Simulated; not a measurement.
Input:

Input:
```yaml
crystal:
  lattice:
    - [3.9225724053, 0.0, 0.0]
    - [0.0, 3.9225724053, 0.0]
    - [0.0, 0.0, 3.9225724053]
  atoms:
    - { symbol: Pb, position: [0.0, 0.0, 0.0] }
    - { symbol: Ti, position: [0.5, 0.5, 0.5] }
    - { symbol: O, position: [0.0, 0.5, 0.5] }
    - { symbol: O, position: [0.5, 0.5, 0.0] }
    - { symbol: O, position: [0.5, 0.0, 0.5] }
kpoints:
  mp_grid: { grid: [4, 4, 4] }
hamiltonian:
  xc: hse06
  pseudopotentials: { kind: paw }
magnetization: { noncollinear: true, spin_orbit: true }
scf:
  n_extra_bands: 12
  occupations: { method: gaussian, width: 0.02 }
output:
  eigenvalues: true
  eigenstates:
    e_range: [-9.0, 12.1]
    kpoints:
      - [0.0, 0.5, 0.0]  # VBM
      - [0.0, 0.0, 0.0]  # CBM
      - [0.0, 0.0, 0.0]  # GAMMA
      - [0.5, 0.5, 0.5]  # R
      - [0.5, 0.5, 0.0]  # M
      - [0.0, 0.5, 0.0]  # X
```

Output (shortened):

```
Pseudopotential: Pb, paw_fr, valence charge 14
Pseudopotential: Ti, paw_fr, valence charge 12
Pseudopotential: O, paw_fr, valence charge 6
Functional definition: HSE06
non-collinear run that drives no moment, with spin-orbit …
Crystal: 5 atoms, lattice volume = 60.355 Å³
Basis set: ecut = 420 eV, 1189 PW (Γ)
Bands: 56, of which v1, the nominal top of the filled ones, is band 44 counted from 1 (43 counted from 0)
Symmetry: 48 space group operations + 48 with time reversal
k-points: 10 of 64
Projection manifold: j_resolved (fully-relativistic pseudo-atomic orbitals)
SCF iter   1: F=—  HF=-16151.468113 eV  |F-HF|=—  |Δ(HF+E_count)|=         —  Δρ=5.62e-2  dr2=2.85e0  dr2_m=0.00e0 (ungated)  ethr=1.00e-1  |M|=0.00e0 ∫|m|=0.00e0 μB  |m|>n=0.0e0 m-floor=0.0e0 τ_xc=0.0e0  β_m=0.30  ⟨swp⟩=3.0  Hψ=1958  notcnv=0
preconditioner: auto → none
SCF iter   2: F=—  HF=-16150.727672 eV  |F-HF|=—  |Δ(HF+E_count)|=   7.40e-1  Δρ=3.14e-2  dr2=5.20e-1  dr2_m=0.00e0 (ungated)  ethr=6.47e-3  |M|=0.00e0 ∫|m|=0.00e0 μB  |m|>n=0.0e0 m-floor=0.0e0 τ_xc=0.0e0  β_m=0.40  ⟨swp⟩=3.6  Hψ=1276  notcnv=0  defer=4
SCF iter   3: F=—  HF=-16150.698767 eV  |F-HF|=—  |Δ(HF+E_count)|=   2.89e-2  Δρ=1.54e-2  dr2=6.34e-2  dr2_m=0.00e0 (ungated)  ethr=1.18e-3  |M|=0.00e0 ∫|m|=0.00e0 μB  |m|>n=0.0e0 m-floor=0.0e0 τ_xc=0.0e0  β_m=0.56  ⟨swp⟩=5.7  Hψ=1472  notcnv=0  defer=6
SCF iter   4: F=—  HF=-16150.737740 eV  |F-HF|=—  |Δ(HF+E_count)|=   3.90e-2  Δρ=1.28e-2  dr2=1.10e-1  dr2_m=0.00e0 (ungated)  ethr=1.44e-4  |M|=0.00e0 ∫|m|=0.00e0 μB  |m|>n=0.0e0 m-floor=0.0e0 τ_xc=0.0e0  β_m=0.41  ⟨swp⟩=5.4  Hψ=1716  notcnv=0  defer=8
iter 5 solved again at ethr=1.22e-5 eV; its pass at ethr=1.44e-4 eV (dr2=5.38e-3 eV) is discarded
SCF iter   5: F=—  HF=-16150.718948 eV  |F-HF|=—  |Δ(HF+E_count)|=   1.88e-2  Δρ=3.25e-3  dr2=5.62e-3  dr2_m=0.00e0 (ungated)  ethr=1.22e-5  |M|=0.00e0 ∫|m|=0.00e0 μB  |m|>n=0.0e0 m-floor=0.0e0 τ_xc=0.0e0  β_m=0.55  ⟨swp⟩=4.0  Hψ=2526  notcnv=0  defer=6
SCF iter   6: F=—  HF=-16150.719300 eV  |F-HF|=—  |Δ(HF+E_count)|=   3.52e-4  Δρ=1.59e-3  dr2=2.00e-3  dr2_m=0.00e0 (ungated)  ethr=1.22e-5  |M|=0.00e0 ∫|m|=0.00e0 μB  |m|>n=0.0e0 m-floor=0.0e0 τ_xc=0.0e0  β_m=0.47  ⟨swp⟩=4.8  Hψ=1666  notcnv=0  defer=6
SCF iter   7: F=—  HF=-16150.718804 eV  |F-HF|=—  |Δ(HF+E_count)|=   4.96e-4  Δρ=8.87e-4  dr2=6.22e-4  dr2_m=0.00e0 (ungated)  ethr=4.55e-6  |M|=0.00e0 ∫|m|=0.00e0 μB  |m|>n=0.0e0 m-floor=0.0e0 τ_xc=0.0e0  β_m=0.73  ⟨swp⟩=2.2  Hψ=1032  notcnv=0  defer=2
SCF iter   8: F=-16150.718665 eV  HF=-16150.718666 eV  |F-HF|=5.08e-7  |Δ(HF+E_count)|=   1.38e-4  Δρ=6.14e-5  dr2=9.00e-7  dr2_m=0.00e0 (ungated)  ethr=1.41e-6  |M|=0.00e0 ∫|m|=0.00e0 μB  |m|>n=0.0e0 m-floor=0.0e0 τ_xc=0.0e0  ⟨swp⟩=5.0  Hψ=1314  notcnv=0  defer=4
SCF 1 stopped early in 8 iterations: F = -16150.718665 eV  dr2 = 9.00e-7
Crystal: 5 atoms, lattice volume = 60.355 Å³
Projection manifold: j_resolved (fully-relativistic pseudo-atomic orbitals)
Exchange kernel: α = 0.2500, screened, ω = 0.2079 Å⁻¹, Wigner–Seitz truncation, v(0) = 1032.9320 eV·Å³, q-mesh 4×4×4, nearest image of the exchange supercell L …
Frozen-core exchange: fock
SCF iter   1: F=—  HF=-16125.141861 eV  |F-HF|=—  |Δ(HF+E_count)|=         —  Δρ=2.81e-2  dr2=6.90e-1  dr2_m=0.00e0 (ungated)  ethr=2.05e-8  |M|=0.00e0 ∫|m|=0.00e0 μB  |m|>n=0.0e0 m-floor=0.0e0 τ_xc=0.0e0  β_m=0.30  ⟨swp⟩=10.6  Hψ=3518  notcnv=0
preconditioner: auto → none
SCF iter   2: F=—  HF=-16124.969374 eV  |F-HF|=—  |Δ(HF+E_count)|=   1.72e-1  Δρ=9.91e-3  dr2=2.96e-2  dr2_m=0.00e0 (ungated)  ethr=2.05e-8  |M|=0.00e0 ∫|m|=0.00e0 μB  |m|>n=0.0e0 m-floor=0.0e0 τ_xc=0.0e0  β_m=0.30  ⟨swp⟩=8.8  Hψ=3022  notcnv=0
SCF iter   3: F=—  HF=-16124.993446 eV  |F-HF|=—  |Δ(HF+E_count)|=   2.41e-2  Δρ=6.18e-3  dr2=1.36e-2  dr2_m=0.00e0 (ungated)  ethr=2.05e-8  |M|=0.00e0 ∫|m|=0.00e0 μB  |m|>n=0.0e0 m-floor=0.0e0 τ_xc=0.0e0  β_m=0.30  ⟨swp⟩=6.4  Hψ=2524  notcnv=0
SCF iter   4: F=—  HF=-16124.989717 eV  |F-HF|=—  |Δ(HF+E_count)|=   3.73e-3  Δρ=3.57e-3  dr2=5.24e-3  dr2_m=0.00e0 (ungated)  ethr=2.05e-8  |M|=0.00e0 ∫|m|=0.00e0 μB  |m|>n=0.0e0 m-floor=0.0e0 τ_xc=0.0e0  β_m=0.46  ⟨swp⟩=5.7  Hψ=2264  notcnv=0
SCF iter   5: F=—  HF=-16124.987866 eV  |F-HF|=—  |Δ(HF+E_count)|=   1.85e-3  Δρ=8.92e-4  dr2=5.00e-4  dr2_m=0.00e0 (ungated)  ethr=2.05e-8  |M|=0.00e0 ∫|m|=0.00e0 μB  |m|>n=0.0e0 m-floor=0.0e0 τ_xc=0.0e0  β_m=0.57  ⟨swp⟩=5.7  Hψ=2178  notcnv=0
SCF iter   6: F=—  HF=-16124.989528 eV  |F-HF|=—  |Δ(HF+E_count)|=   1.66e-3  Δρ=1.26e-3  dr2=9.85e-4  dr2_m=0.00e0 (ungated)  ethr=2.05e-8  |M|=0.00e0 ∫|m|=0.00e0 μB  |m|>n=0.0e0 m-floor=0.0e0 τ_xc=0.0e0  β_m=0.57  ⟨swp⟩=5.8  Hψ=2134  notcnv=0
SCF iter   7: F=-16124.989281 eV  HF=-16124.989288 eV  |F-HF|=6.64e-6  |Δ(HF+E_count)|=   2.41e-4  Δρ=1.11e-4  dr2=1.17e-5  dr2_m=0.00e0 (ungated)  ethr=2.05e-8  |M|=0.00e0 ∫|m|=0.00e0 μB  |m|>n=0.0e0 m-floor=0.0e0 τ_xc=0.0e0  ⟨swp⟩=5.7  Hψ=1898  notcnv=0
SCF 2 stopped early in 7 iterations: F = -16124.989281 eV  dr2 = 1.17e-5
hybrid outer 1: dexx = +3.300e-2 eV, tail = 1.37e-4 eV
Crystal: 5 atoms, lattice volume = 60.355 Å³
Projection manifold: j_resolved (fully-relativistic pseudo-atomic orbitals)
Exchange kernel: α = 0.2500, screened, ω = 0.2079 Å⁻¹, Wigner–Seitz truncation, v(0) = 1032.9320 eV·Å³, q-mesh 4×4×4, nearest image of the exchange supercell L …
Frozen-core exchange: fock
SCF iter   1: F=—  HF=-16124.988306 eV  |F-HF|=—  |Δ(HF+E_count)|=         —  Δρ=1.85e-4  dr2=1.67e-5  dr2_m=0.00e0 (ungated)  ethr=1.55e-6  |M|=0.00e0 ∫|m|=0.00e0 μB  |m|>n=0.0e0 m-floor=0.0e0 τ_xc=0.0e0  β_m=0.30  ⟨swp⟩=3.9  Hψ=1270  notcnv=0
preconditioner: auto → none
iter 2 solved again at ethr=1.84e-9 eV; its pass at ethr=3.39e-8 eV (dr2=8.08e-7 eV) is discarded
SCF iter   2: F=—  HF=-16124.988304 eV  |F-HF|=—  |Δ(HF+E_count)|=   2.32e-6  Δρ=5.98e-5  dr2=1.17e-6  dr2_m=0.00e0 (ungated)  ethr=1.84e-9  |M|=0.00e0 ∫|m|=0.00e0 μB  |m|>n=0.0e0 m-floor=0.0e0 τ_xc=0.0e0  β_m=0.49  ⟨swp⟩=3.8  Hψ=2382  notcnv=0  defer=6
SCF iter   3: F=—  HF=-16124.988306 eV  |F-HF|=—  |Δ(HF+E_count)|=   2.65e-6  Δρ=3.20e-5  dr2=4.20e-7  dr2_m=0.00e0 (ungated)  ethr=1.81e-9  |M|=0.00e0 ∫|m|=0.00e0 μB  |m|>n=0.0e0 m-floor=0.0e0 τ_xc=0.0e0  β_m=0.49  ⟨swp⟩=4.3  Hψ=1334  notcnv=0  defer=2
SCF iter   4: F=-16124.988306 eV  HF=-16124.988306 eV  |F-HF|=1.34e-8  |Δ(HF+E_count)|=   6.08e-8  Δρ=1.12e-5  dr2=3.82e-8  dr2_m=0.00e0 (ungated)  ethr=8.80e-10  |M|=0.00e0 ∫|m|=0.00e0 μB  |m|>n=0.0e0 m-floor=0.0e0 τ_xc=0.0e0  ⟨swp⟩=2.8  Hψ=1068  notcnv=0
SCF 3 converged in 4 iterations: F = -16124.988306 eV  dr2 = 3.82e-8
hybrid outer 2: dexx = +2.213e-6 eV, tail = 1.43e-7 eV, Δε = 4.73e-3 eV (about 1.87e-4 eV left of the loop's levels)
NSCF: frozen V_eff on 6 k-points
hybrid SCF converged: 2 outer / 11 inner (+8 warm-up), last move |dexx| = 2.21e-6 eV, tail = 1.43e-7 eV
Stability not checked (fock_operator)
Magnetization: |M| = 0.0000 μB,  M = (+0.0000, +0.0000, +0.0000) μB
Absolute magnetization: 0.0000 μB (∫|m|)
  site 0: m = (+0.0000, +0.0000, +0.0000) μB, |m| = 0.0000 μB  (R = 1.14 Å)
  site 1: m = (+0.0000, +0.0000, +0.0000) μB, |m| = 0.0000 μB  (R = 0.81 Å)
  site 2: m = (+0.0000, +0.0000, +0.0000) μB, |m| = 0.0000 μB  (R = 0.81 Å)
  site 3: m = (+0.0000, +0.0000, +0.0000) μB, |m| = 0.0000 μB  (R = 0.81 Å)
  site 4: m = (+0.0000, +0.0000, +0.0000) μB, |m| = 0.0000 μB  (R = 0.81 Å)
Free energy (F): -16124.988306 eV
Frozen-core exchange: fock
Harris-Foulkes:  -16124.988306 eV  (|F-HF|=1.34e-8)
Internal energy: -16124.988306 eV  (E = F + TS)
E sigma→0 (E₀):  -16124.988306 eV
Fermi energy:    11.795809 eV
--- Per-component energies (eV) ---
  E_band       = -236.187797
  E_kinetic    = 1088.382914
  E_local      = -2519.100262  (includes V_loc(G=0)·N_el)
  E_nonlocal   = 489.992614
  E_hartree    = 967.087283
  E_xc         = -435.268165
  E_vxc        = -432.208690  (∫ρ·V_xc dr)
  E_exx        = -129.106776  (= α·E_x^exact, valence–valence)
  E_paw        = -11913.490348  (= ΣΔE_a)
  E_vpaw       = -539.227354  (= ΣTr[D̂ρ^β])
  E_aug_tail   = 0.007315  (compensation charges beyond the density's cutoff)
  E_ewald      = -3673.572709
  E_core_change = 0.079829  (= ΣΔE_core)
  E_smearing   =  0.000000  (= −TS)
  E_closure    =  0.000000  (closes the sum)
  Σ components = -16124.988306   (vs F -16124.988306, Δ=0.00e0)
  [band-id]    e_kinetic+e_local+e_nonlocal+2·e_hartree+e_vxc+2·e_exx+e_vpaw+e_augmentation_tail = -236.192449   (vs E_band -236.187797, Δ=-4.65e-3)
--- Band table (eV; the first three rows and the last of 10) ---
  k-point 0: bands = ["-51.1411", "-51.1411", "-26.1921", "-26.1921", "-25.5151", "-25.5151", "-25.5151", "-25.5151", "-9.7372", "-9.7372", "-8.6062", "-8.6062", "-8.6062", "-8.6062", "-7.8467", "-7.8467", "-7.8467", "-7.8467", "-5.3858", "-5.3858", …
  k-point 1: bands = ["-51.1405", "-51.1405", "-26.2015", "-26.2015", "-25.5378", "-25.5378", "-25.5127", "-25.5127", "-9.4647", "-9.4647", "-8.5031", "-8.5031", "-8.5013", "-8.5013", "-7.9238", "-7.9238", "-7.8492", "-7.8492", "-5.4201", "-5.4201", …
  k-point 2: bands = ["-51.1400", "-51.1400", "-26.2118", "-26.2118", "-25.5595", "-25.5595", "-25.5104", "-25.5104", "-9.1779", "-9.1779", "-8.3964", "-8.3964", "-8.3450", "-8.3450", "-8.0518", "-8.0518", "-7.8497", "-7.8497", "-5.4752", "-5.4752", …
  k-point 9: bands = ["-51.1378", "-51.1378", "-26.2455", "-26.2455", "-25.5764", "-25.5764", "-25.5764", "-25.5764", "-8.5623", "-8.5623", "-8.5623", "-8.5623", "-8.2011", "-8.2011", "-7.4722", "-7.4722", "-7.4722", "-7.4722", "-5.2507", "-5.2507", …
```

Cost: about 8 core-minutes (a rough figure) on shared cores.

The points marked VBM and CBM come from a semilocal run.

Space group Pm-3m (cubic perovskite). This is a known high-temperature phase of the composition, computed here at zero pressure and temperature. The cell was relaxed with HSE06 under the symmetry of its start; whether a distortion lowers the energy is not shown. No spin polarisation was allowed.

Potentials: the later of the program's two PAW sets.

The program is a plane-wave DFT code.
